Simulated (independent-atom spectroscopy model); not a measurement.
Ba₂NF: X-ray fluorescence

Material: Ba₂NF, density 5.465 g/cm³ (from a DFT-relaxed cell). Calculated with the Sherman equation for a thick sample under monochromatic light: primary fluorescence only, ideal detector. Only a fixed set of main lines is modelled (Kα, Kβ; from Sc Lℓ, Lη, Lα, Lβ1-4,6,15, Lγ1-3; from Gd Mα and Mβ, which are rough), and Siegbahn partners within 80 eV are merged at their weighted mean. Lines under 1 keV or 0.3 % are left out.

Input settings:

```yaml
task: "xrf"
elements: ["Ba", "N", "F"]
counts: [2, 1, 1]
density: 5.465   # g/cm^3
photon_energy: 59.54   # keV
incidence_angle: 45   # deg
take_off_angle: 45   # deg
```

Conditions: 59.54 keV photons, incidence 45°, take-off 45° from the surface.

```
energy (keV)  assignment  relative intensity  depth (μm)
       4.465    Ba Lα1,2                0.57         4.3
       4.827      Ba Lβ1                0.36         5.2
      31.817      Ba Kα2                53.4          84
      32.194      Ba Kα1               100.0          85
      36.353    Ba Kβ1,3                34.0          99
      37.257      Ba Kβ2                 7.4         100
```

The depth is the 1/e sampling depth of each line in this geometry.

No peak is listed for N, F: its lines are not excited, lie outside the range or fall under the cut.
